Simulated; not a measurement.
Question: Mo2N (anti-anatase, I4_1/amd) is relaxed with LDA in a plane-wave PAW code. What lattice parameters of the conventional cell result?

Answer: a = 4.191 Å, c = 7.907 Å.

Question: Give the free coordinates with the occupied sites.

Answer: In one choice of origin and axes:

```
atom  site  symmetry       x       y       z
----  ----  --------  ------  ------  ------
Mo      8e      2mm.  0.0000  0.0000  0.2392
N       4b      -4m2  0.0000  0.0000  0.5000
```

Question: Is it a metal or does it have a gap at this level?

Answer: No gap at this level.

The first step of the workflow began from a Materials Project structure, measured or hypothetical; the Crystallography Open Database files this formula in space group No. 141, but the cells were not matched. Whether it is the stable phase at ambient conditions was not checked. The LDA relaxation kept the symmetry of its start; of distortions, only those at the zone centre were tested, and some modes there are weakly imaginary. The run is not spin-polarised. Scalar-relativistic: spin–orbit coupling is off unless named, which matters more the heavier the elements.

Potentials: the earlier of the program's two PAW sets. The files were generated under PBE; for other functionals the program regenerates the frozen cores, and for LDA and PBEsol the local potential too.
